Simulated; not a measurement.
**Field gradients of NaYMg₆O₈ from run to run**

Cell of run 1: a Materials Project structure (computed, not necessarily an observed phase), taken as it stands.

Space group P4/mmm (No. 123); a = 4.4095, c = 8.8142 Å.

| site | Wyckoff | site symmetry | x | y | z |
| --- | --- | --- | --- | --- | --- |
| Na | 1c | 4/mmm | 0.5000 | 0.5000 | 0.0000 |
| Y | 1a | 4/mmm | 0.0000 | 0.0000 | 0.0000 |
| Mg3 | 1b | 4/mmm | 0.0000 | 0.0000 | 0.5000 |
| Mg4 | 1d | 4/mmm | 0.5000 | 0.5000 | 0.5000 |
| Mg5 | 4i | 2mm. | 0.0000 | 0.5000 | 0.2624 |
| O9 | 2g | 4mm | 0.0000 | 0.0000 | 0.2609 |
| O11 | 2h | 4mm | 0.5000 | 0.5000 | 0.2681 |
| O13 | 2f | mmm. | 0.0000 | 0.5000 | 0.0000 |
| O14 | 2e | mmm. | 0.0000 | 0.5000 | 0.5000 |

One atom of each set is listed.

All runs are DFT with the program (plane waves and PAW, scalar-relativistic unless spin–orbit coupling is named, Γ-centred meshes, Fermi–Dirac smearing where given) in this cell.

Run 1: PBE, atoms as given; 420 eV, 5×5×3 k-points, smearing 0.02 eV.
Run 2: r2SCAN, atoms as given; 500 eV, 5×5×3 k-points, smearing 0.02 eV.
Run 3: PBE with spin–orbit coupling, atoms as given; 420 eV, 5×5×3 k-points, smearing 0.02 eV.

```
run   Y V_zz (η)  Mg4 V_zz (η)   O9 V_zz (η)  O13 V_zz (η)
  1  9.34 (0.00)  -2.27 (0.00)  -1.61 (0.00)   5.79 (0.02)
  2            ?             ?             ?             ?
  3  9.35 (0.00)  -2.27 (0.00)  -1.61 (0.00)   5.79 (0.02)
```

V_zz in 10²¹ V/m²; 4 of the 9 sets of like atoms are followed.

**Question.** Estimate the row of run 2.

**Answer.** Y: 9.35 (0.00); Mg4: -2.37 (0.00); O9: -1.71 (0.00); O13: 5.95 (0.00). It lies nearest to run 1, from whose tensors on these sites it differs by 0.16 at most (largest principal value of the difference, on O13). Taken one at a time, the functional (r2SCAN with its higher cutoff) moves the tensors on these sites by up to 0.16 (largest principal value of the change, on O13), spin–orbit coupling by 0.01.

Cost: 3 timed runs behind this (inputs of 16 atoms) needed 7.9 to 68 s of wall time each, on one thread of AMD EPYC 9R14 (Zen 4). Launch command: `dft run input.yaml --threads 1 --pin off --max-ram 2560MiB --backend cpu --events-out ev --progress --plain --runs-dir out`. The hosts were shared, and the program was a development build.
